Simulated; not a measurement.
Be2C:
```cif
data_C4Be8
_chemical_formula_sum 'Be8 C4'
_space_group_name_H-M_alt 'Fm-3m'
_space_group_IT_number 225
_space_group_name_Hall '-F 4 2 3'
_cell_length_a 4.32100
_cell_length_b 4.32100
_cell_length_c 4.32100
_cell_angle_alpha 90.000
_cell_angle_beta 90.000
_cell_angle_gamma 90.000
loop_
_atom_site_label
_atom_site_type_symbol
_atom_site_symmetry_multiplicity
_atom_site_Wyckoff_symbol
_atom_site_fract_x
_atom_site_fract_y
_atom_site_fract_z
_atom_site_occupancy
Be1 Be 8 c 0.25000 0.25000 0.25000 1
C1 C 4 a 0.00000 0.00000 0.00000 1
```
(The calculation used a cell of 3 atoms; values per cell refer to that cell.)

Relaxed with r²SCAN.

Problem. Decompose the optical modes at the zone centre into irreducible representations, and say which are infrared and Raman allowed.

Solution. Point group m-3m: Γ_opt = T1u + T2g. Infrared: T1u. Raman: T2g.

Problem. Assign frequencies (DFPT, r²SCAN (plane waves, PAW); without the LO–TO term).

Solution. T1u 642, T2g 710 cm⁻¹.

The cell was relaxed with r²SCAN under the symmetry of its start; phonons on a q-mesh show no instability.

Potentials: the later of the program's two PAW sets.
